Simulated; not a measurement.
Ti$_{2}$N:
```xyz
6
Lattice="4.9527 0.0000 0.0000 0.0000 4.9527 0.0000 0.0000 0.0000 3.0335" Properties=species:S:1:pos:R:3 pbc="T T T"
Ti     3.9477     1.0050     1.5168
Ti     1.0050     3.9477     1.5168
Ti     1.4713     1.4713     0.0000
Ti     3.4814     3.4814     0.0000
N      2.4764     2.4764     1.5168
N      0.0000     0.0000     0.0000
```

Relaxed with DFT-PBE with PAW potentials. Indices refer to the conventional cell of P4_2/mnm, a = b = 4.9527 Å, c = 3.0335 Å, α = β = γ = 90.00°.

**Question.** Simulate the powder diffraction pattern (Mo Kα, λ = 0.71073 Å; lines above 1 %) up to 2θ = 45°.

**Answer.** Simulated powder pattern, Mo Kα, λ = 0.71073 Å (kinematic, ideal powder, no thermal factors, no anomalous dispersion; the 30 strongest lines at most, above 1 %, up to 2θ = 45°):

| 2θ (°) | d (Å) | I/Imax (%) | hkl |
|---|---|---|---|
| 11.65 | 3.502 | 11 | (110) |
| 15.79 | 2.587 | 3.7 | (101) |
| 16.50 | 2.476 | 35 | (200) |
| 17.83 | 2.293 | 100 | (111) |
| 18.46 | 2.215 | 31 | (210) |
| 22.92 | 1.789 | 15 | (211) |
| 23.42 | 1.751 | 17 | (220) |
| 27.10 | 1.517 | 13 | (002)+(221) |
| 28.37 | 1.450 | 22 | (301) |
| 29.59 | 1.392 | 18 | (311)+(112) |
| 29.99 | 1.374 | 2.8 | (320) |
| 31.89 | 1.293 | 9.4 | (202) |
| 33.00 | 1.251 | 18 | (212)+(321) |
| 33.36 | 1.238 | 1.8 | (400) |
| 34.42 | 1.201 | 11 | (410) |
| 35.45 | 1.167 | 3.1 | (330) |
| 36.11 | 1.146 | 7.3 | (222) |
| 38.07 | 1.089 | 1.8 | (331)+(312) |
| 39.95 | 1.040 | 4.2 | (421) |
| 40.86 | 1.018 | 1.8 | (322) |
| 42.05 | 0.991 | 2.2 | (430) |
| 42.91 | 0.971 | 5.1 | (113) |
| 43.49 | 0.959 | 1.4 | (402) |
| 44.34 | 0.942 | 14 | (412)+(501) |

The first step of the workflow began from a Materials Project structure, measured or hypothetical; the Crystallography Open Database files this formula in space group No. 136, but the cells were not matched. Its standing as an ambient phase is unchecked. The cell was relaxed with PBE under the symmetry of its start; its stability against distortions is not shown here. The run is not spin-polarised.

Potentials: the later of the program's two PAW sets.
